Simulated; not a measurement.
CuCl (zinc blende, F-43m) under volume change, the unnamed program at the PBE level (PAW), scaled uniformly.

```json
[
 {"V (Å³/atom)": "18.152", "E − E(relaxed) (meV/atom)": "29.8", "P (GPa)": "5.85", "gap on the k-mesh (eV)": "0.72"},
 {"V (Å³/atom)": "18.750", "E − E(relaxed) (meV/atom)": "12.4", "P (GPa)": "3.53", "gap on the k-mesh (eV)": "0.65"},
 {"V (Å³/atom)": "19.349", "E − E(relaxed) (meV/atom)": "2.9", "P (GPa)": "1.60", "gap on the k-mesh (eV)": "0.58"},
 {"V (Å³/atom)": "19.947", "E − E(relaxed) (meV/atom)": "0.0", "P (GPa)": "0.00", "gap on the k-mesh (eV)": "0.53"},
 {"V (Å³/atom)": "20.546", "E − E(relaxed) (meV/atom)": "2.6", "P (GPa)": "-1.33", "gap on the k-mesh (eV)": "0.48"},
 {"V (Å³/atom)": "21.144", "E − E(relaxed) (meV/atom)": "9.7", "P (GPa)": "-2.44", "gap on the k-mesh (eV)": "0.43"},
 {"V (Å³/atom)": "21.743", "E − E(relaxed) (meV/atom)": "20.6", "P (GPa)": "-3.36", "gap on the k-mesh (eV)": "0.39"}
]
```

What does a third-order Birch–Murnaghan fit give for V₀, B₀ and B′?

V₀ = 19.95 Å³/atom, B₀ = 48.7 GPa, B′ = 5.1.

How does the gap respond to pressure near equilibrium?

dE_g/d ln V ≈ -1.8 eV, so dE_g/dP = −(dE_g/d ln V)/B₀ ≈ 37 meV/GPa (for the gap sampled on this mesh).

The cell was relaxed with PBE under the symmetry of its start; phonons on a q-mesh show no instability. The run is not spin-polarised.

Potentials: the later of the program's two PAW sets.
